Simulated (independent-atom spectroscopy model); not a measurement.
X-ray reflectivity of La₂O₃ / Si

Model calculation of the specular X-ray reflectivity by Parratt recursion with Névot-Croce roughness and Henke factors; no beam divergence or background; θ is the grazing angle of incidence, not 2θ. Photon energy 17479.3 eV; layers from the top.

```
layer  density (g/cm³)  thickness (nm)  roughness of its top (nm)
La₂O₃             6.42             4.5                        0.6
   Si             2.33       substrate                       0.82
```

```tsv
θ (°)	log₁₀ R
0.1	-0.04
0.15	-0.70
0.2	-1.12
0.25	-1.53
0.3	-1.97
0.35	-2.47
0.4	-3.06
0.45	-3.68
0.5	-3.96
0.55	-3.92
0.6	-3.94
0.65	-4.07
0.7	-4.29
0.75	-4.58
0.8	-4.93
0.85	-5.29
0.9	-5.59
0.95	-5.79
1	-5.94
1.05	-6.11
1.1	-6.31
1.15	-6.56
1.2	-6.84
1.25	-7.13
1.3	-7.42
1.35	-7.69
1.4	-7.95
1.45	-8.21
1.5	-8.47
1.55	-8.75
```

The reflectivity stays below one half from 0.15° on. Away from its ends the grid shows 1 minimum deeper than 0.02 in log₁₀ R, and log₁₀ R is -8.8 at 1.55°.
